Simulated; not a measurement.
V:
```xyz
1
Lattice="-1.4791 1.4791 1.4791 1.4791 -1.4791 1.4791 1.4791 1.4791 -1.4791" Properties=species:S:1:pos:R:3 pbc="T T T"
V      0.0000     0.0000     0.0000
```

Relaxed with PBEsol. Special points in fractions of this cell's reciprocal vectors: Γ (0.000, 0.000, 0.000); H (0.500, -0.500, 0.500); N (0.000, 0.000, 0.500); P (0.250, 0.250, 0.250).

Q: List the band energies nearest the Fermi level at these points for PBEsol in a plane-wave PAW code.

A: In eV from the Fermi level; about four levels below and three above (degenerate sets whole), none deeper than 8.9 eV; … stands for higher levels left out; points with the same levels are listed once.

| k | below | above |
|---|---|---|
| Γ | -6.69 | 0.42 0.42 0.42 |
| H | -3.20 -3.20 | … |
| N | -3.33 -1.21 | 1.79 2.55 … |
| P | -1.16 -1.16 -1.16 | … |

Space group Im-3m (bcc (W type)). Symmetry was held in the PBEsol relaxation. The workflow began spin-polarised and lost its moments.

Potentials: the earlier of the program's two PAW sets. The files were generated under PBE; for other functionals the program regenerates the frozen cores, and for LDA and PBEsol the local potential too.
